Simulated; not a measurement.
Input:

Input:
```yaml
crystal:
  lattice:
    - [8.9758461821, 0.0, 0.0]
    - [-4.4879230911, 7.7733108142, 0.0]
    - [0.0, 0.0, 4.4221924329]
  atoms:
    - { symbol: Mo, position: [0.1741842457, 0.0, 0.25] }
    - { symbol: Se, position: [0.3350994501, 0.3350994501, 0.25] }
    - { symbol: Mo, position: [0.0, 0.1741842457, 0.25] }
    - { symbol: Se, position: [0.6649005499, 0.0, 0.25] }
    - { symbol: Mo, position: [0.8258157543, 0.8258157543, 0.25] }
    - { symbol: Se, position: [0.0, 0.6649005499, 0.25] }
    - { symbol: Mo, position: [0.1741842457, 0.1741842457, 0.75] }
    - { symbol: Se, position: [0.0, 0.3350994501, 0.75] }
    - { symbol: Mo, position: [0.8258157543, 0.0, 0.75] }
    - { symbol: Se, position: [0.6649005499, 0.6649005499, 0.75] }
    - { symbol: Mo, position: [0.0, 0.8258157543, 0.75] }
    - { symbol: Se, position: [0.3350994501, 0.0, 0.75] }
kpoints:
  mp_grid: { grid: [6, 6, 9] }
hamiltonian:
  xc: r2scan
  dispersion: d4
  pseudopotentials: { kind: paw }
scf:
  occupations: { method: gaussian, width: 0.05 }
relax:
  f_tol: 0.002
  max_steps: 60
  cell: { stress_tol: 0.008 }
output: { eigenvalues: true }
```

Output (shortened):

```
Pseudopotential: Mo, paw, valence charge 14
Pseudopotential: Se, paw, valence charge 16
Functional definition: r2SCAN
Crystal: 12 atoms, lattice volume = 308.545 Å³
Basis set: ecut = 500 eV, 7817 PW (Γ), exchange–correlation on 288×288×144 points (64 copies of the dense FFT grid, shifted against one another)
Bands: 108, of which v1, the nominal top of the filled ones, is band 90 counted from 1 (89 counted from 0)
Symmetry: 24 space group operations
Space group: P63/mcm (ITA 193), of the structure as read, at distance tolerance 6.8e-5 Å
k-points: 35 of 324
SCF 1 converged in 7 iterations: F = -62681.724809 eV  dr2 = 6.31e-8
relax step   1: F+E_penalty+E_count = -62681.72480934 eV  Δ(F+E_penalty+E_count) = +0.000e0 eV  max|allowed force component| = 1.987e-2 eV/Å  Δτ_max = 0.0000 Å  P = +0.062 GPa  Ω = 308.545 Å³  (7 SCF iters, dr2 threshold 1.00e-7 eV, accepted)
Crystal: 12 atoms, lattice volume = 310.731 Å³
Basis set: ecut = 500 eV, 7889 PW (Γ), exchange–correlation on 288×288×144 points (64 copies of the dense FFT grid, shifted against one another)
SCF 2 converged in 7 iterations: F = -62681.725696 eV  dr2 = 1.28e-8
relax step   2: F+E_penalty+E_count = -62681.72569582 eV  Δ(F+E_penalty+E_count) = -8.865e-4 eV  max|allowed force component| = 1.156e-2 eV/Å  Δτ_max = 0.0094 Å  P = +0.079 GPa  Ω = 310.731 Å³  energy of the carried Pulay correction = -3.612e-4 eV  (7 SCF …
Crystal: 12 atoms, lattice volume = 311.349 Å³
the search or the solves at the SCF's close seem to have found levels that the self-consistency loop had missed (the run counts 1) …
SCF 3 converged in 5 iterations: F = -62681.725758 eV  dr2 = 3.79e-8
relax step   3: F+E_penalty+E_count = -62681.72575797 eV  Δ(F+E_penalty+E_count) = -6.215e-5 eV  max|allowed force component| = 2.875e-3 eV/Å  Δτ_max = 0.0025 Å  P = -0.027 GPa  Ω = 311.349 Å³  energy of the carried Pulay correction = -4.628e-4 eV  (5 SCF …
Crystal: 12 atoms, lattice volume = 310.976 Å³
SCF 4 converged in 6 iterations: F = -62681.725849 eV  dr2 = 2.20e-9
relax step   4: F+E_penalty+E_count = -62681.72584911 eV  Δ(F+E_penalty+E_count) = -9.114e-5 eV  max|allowed force component| = 5.474e-4 eV/Å  Δτ_max = 0.0017 Å  P = -0.002 GPa  Ω = 310.976 Å³  energy of the carried Pulay correction = -4.014e-4 eV  (6 SCF …
Crystal: 12 atoms, lattice volume = 310.976 Å³
SCF 5 converged in 6 iterations: F = -62681.726251 eV  dr2 = 1.74e-12
relax step   5: F+E_penalty+E_count = -62681.72625073 eV  Δ(F+E_penalty+E_count) = -4.016e-4 eV  max|allowed force component| = 4.912e-4 eV/Å  Δτ_max = 0.0000 Å  P = -0.002 GPa  Ω = 310.976 Å³  stress off target by 2.21e-3 GPa  SCF on the basis re-selected at …
SCF converged after 6 iterations
Stability not checked: this state was not tested for a lower state beside it, because too few of the mixer's solves of this state at the end of the SCF gave a …
Free energy (F): -62681.726251 eV
Harris-Foulkes:  -62681.726251 eV  (|F-HF|=1.46e-11)
Internal energy: -62681.720607 eV  (E = F + TS)
E sigma→0 (E₀):  -62681.723429 eV
Entropy (-TS):   -0.005644 eV (-0.470 meV/atom)
Fermi energy:    8.445532 eV
--- Per-component energies (eV) ---
  E_band       = -3705.126229
  E_kinetic    = 3362.740660
  E_local      = -32992.783648  (includes V_loc(G=0)·N_el)
  E_nonlocal   = -2711.285233
  E_hartree    = 15153.679348
  E_xc         = -1661.963169
  E_vxc        = -2174.258361  (∫ρ·V_xc dr)
  E_paw        = -30856.691053  (= ΣΔE_a)
  E_vpaw       = 369.342372  (= ΣTr[D̂ρ^β])
  E_aug_tail   = -0.001239  (compensation charges beyond the density's cutoff)
  E_vtau       = 133.760609  (kinetic-family band-sum trace: ∫τ·v_τ [+ j·A + Jᵃ·Aᵃ] dr)
  E_ewald      = -12961.957383
  E_disp       = -1.543045  (pairwise vdW)
  E_core_change = -11.915844  (= ΣΔE_core)
  E_smearing   = -0.005644  (= −TS)
  E_closure    =  0.000000  (closes the sum)
  Σ components = -62681.726251   (vs F -62681.726251, Δ=0.00e0)
--- Forces (eV/Å), atoms counted from 1 ---
  atom   1  Mo    -0.00049117     0.00000000     0.00000000
  atom   2  Se    -0.00020824    -0.00036068     0.00000000
  atom   3  Mo     0.00024558    -0.00042536     0.00000000
  atom   4  Se     0.00041648     0.00000000     0.00000000
  atom   5  Mo     0.00024558     0.00042536     0.00000000
  atom   6  Se    -0.00020824     0.00036068     0.00000000
  atom   7  Mo    -0.00024558    -0.00042536     0.00000000
  atom   8  Se     0.00020824    -0.00036068     0.00000000
  atom   9  Mo     0.00049117     0.00000000     0.00000000
  atom  10  Se     0.00020824     0.00036068     0.00000000
  atom  11  Mo    -0.00024558     0.00042536     0.00000000
  atom  12  Se    -0.00041648     0.00000000     0.00000000
  max |Σ_I F_I| component: 1.08e-18 eV/Å
--- Stress (GPa, compression-positive) ---
       -0.002211       0.000000       0.000000
        0.000000      -0.002211       0.000000
        0.000000       0.000000      -0.000888
  P = ⅓ Tr σ = -0.0018 GPa (-0.018 kbar)
--- Band table (eV; the first three rows and the last of 35) ---
  k-point 0: bands = ["-54.1141", "-53.9433", "-53.9433", "-53.8360", "-53.8054", "-53.8054", "-39.5546", "-39.5546", "-39.5544", "-39.5544", "-39.5543", "-39.5539", "-39.5517", "-39.5509", "-39.5509", "-39.5509", "-39.5509", "-39.5501", "-39.5429", …
  k-point 1: bands = ["-54.1059", "-53.9392", "-53.9392", "-53.8445", "-53.8096", "-53.8096", "-39.5546", "-39.5546", "-39.5544", "-39.5544", "-39.5543", "-39.5539", "-39.5515", "-39.5508", "-39.5508", "-39.5508", "-39.5508", "-39.5501", "-39.5428", …
  k-point 2: bands = ["-54.0821", "-53.9272", "-53.9272", "-53.8691", "-53.8216", "-53.8216", "-39.5545", "-39.5545", "-39.5544", "-39.5544", "-39.5542", "-39.5539", "-39.5512", "-39.5507", "-39.5507", "-39.5507", "-39.5507", "-39.5501", "-39.5428", …
  k-point 34: bands = ["-54.0006", "-53.9523", "-53.8864", "-53.8864", "-53.8624", "-53.8624", "-39.5545", "-39.5545", "-39.5544", "-39.5544", "-39.5541", "-39.5540", "-39.5505", "-39.5504", "-39.5504", "-39.5503", "-39.5503", "-39.5503", "-39.5425", …
--- Relaxed structure (4 steps of the walk, 4 accepted, 1 SCFs on fresh bases) ---
  F+E_penalty+E_count = -62681.72625073 eV   max|allowed force component| = 4.912e-4 eV/Å   (the final SCF, on the basis selected at the relaxed cell)
  cell:  # Å, volume = 310.9757 Å³
    - [9.016764872251693, 2.8999158281731292e-11, 0.0]
    - [-4.508382436150961, 7.808747439306616, 0.0]
    - [0.0, 0.0, 4.416663079745778]
  atoms:
    - { symbol: Mo, position: [0.173450108364185, 0.0, 0.25] }
    - { symbol: Se, position: [0.3339568974201077, 0.3339568974201078, 0.25] }
    - { symbol: Mo, position: [4.163336342344337e-17, 0.17345010836418506, 0.25] }
    - { symbol: Se, position: [0.6660431025798924, 0.0, 0.25] }
    - { symbol: Mo, position: [0.8265498916358152, 0.8265498916358152, 0.25] }
    - { symbol: Se, position: [5.551115123125783e-17, 0.6660431025798925, 0.25] }
    - { symbol: Mo, position: [0.17345010836418495, 0.17345010836418498, 0.7499999999999999] }
    - { symbol: Se, position: [-2.7755575615628914e-17, 0.33395689742010776, 0.7499999999999999] }
    - { symbol: Mo, position: [0.8265498916358152, 0.0, 0.7499999999999999] }
    - { symbol: Se, position: [0.6660431025798923, 0.6660431025798924, 0.7499999999999999] }
    - { symbol: Mo, position: [5.551115123125783e-17, 0.8265498916358152, 0.7499999999999999] }
    - { symbol: Se, position: [0.3339568974201077, 0.0, 0.7499999999999999] }
```

Cost: very roughly 8 core-minutes on shared cores.

Space group P6_3/mcm. The start of the workflow was typed in or built on a structure type; neither database checked (COD, Materials Project) lists it. Whether it is the stable phase at ambient conditions was not checked. The cell was relaxed with r²SCAN+D4 under the symmetry of its start; whether a distortion lowers the energy is not shown. No spin polarisation was allowed. Scalar-relativistic: spin–orbit coupling is off unless named, which matters more the heavier the elements.

Potentials: the later of the program's two PAW sets.

The program is a plane-wave DFT code.
